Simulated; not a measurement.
hypothetical C (space group Pm-3n)

```yaml
crystal:
  lattice:
    - [3.81776, 0.00000, 0.00000]
    - [0.00000, 3.81776, 0.00000]
    - [0.00000, 0.00000, 3.81776]
  atoms:
    - { symbol: C, position: [0.25000, 0.00000, 0.50000] }
    - { symbol: C, position: [0.75000, 0.00000, 0.50000] }
    - { symbol: C, position: [0.00000, 0.50000, 0.25000] }
    - { symbol: C, position: [0.00000, 0.50000, 0.75000] }
    - { symbol: C, position: [0.50000, 0.25000, 0.00000] }
    - { symbol: C, position: [0.50000, 0.75000, 0.00000] }
    - { symbol: C, position: [0.00000, 0.00000, 0.00000] }
    - { symbol: C, position: [0.50000, 0.50000, 0.50000] }
```

The volume is varied about the relaxed value V₀ at fixed cell shape. Symmetry pins the atoms to their sites.

The numbers are results of PBEsol (plane waves to 420 eV, PAW, scalar-relativistic), not measurements. k mesh 12×12×12 (Γ-centred), Fermi-Dirac smearing 0.05 eV. Energies are smeared free energies. Compression counts positive. C was placed on the given prototype; in this space group it isn't among the measured cells at hand, so it is a hypothetical phase, unless it forms under other conditions; the measured ambient cells at hand have space group No. 194 or 225 or 227. C was relaxed with its symmetry unable to fall. ΔE is measured from the relaxed starting cell. The last digit holds for this mesh only.

```csv
V (Å³/atom),ΔE (meV/atom)
6.538,15.0
6.622,9.4
6.705,5.2
6.789,2.3
6.872,0.5
6.956,0.0
7.039,0.5
7.123,2.1
7.206,4.6
7.289,withheld
7.373,12.3
```

### Question
Fit a third-order Birch-Murnaghan form (E₀, V₀, B₀, B₀′ free) to the given rows and predict ΔE at V = 7.289.

### Answer
Least squares on the 10 given rows: ΔE = E₀ + (9V₀B₀/16)·y²·[2 + (B₀′ − 4)y], y = (V₀/V)^(2/3) − 1, with V₀ = 6.956 Å³/atom, B₀ = 173.4 GPa (160.2 GPa = 1 eV/Å³; the term in eV is multiplied by 1000), B₀′ = 3.79, E₀ = 0.00 meV/atom; root-mean-square residual 0.03 meV/atom. At 7.289 the fit gives 8.0 meV/atom; the calculation gives 8.0 meV/atom, the same to the digits shown. For the pressure the fit gives -7.4 GPa against the computed -7.4 GPa.

(Under strain, the slope of the energy per volume gives the stress and its curvature an elastic modulus.)
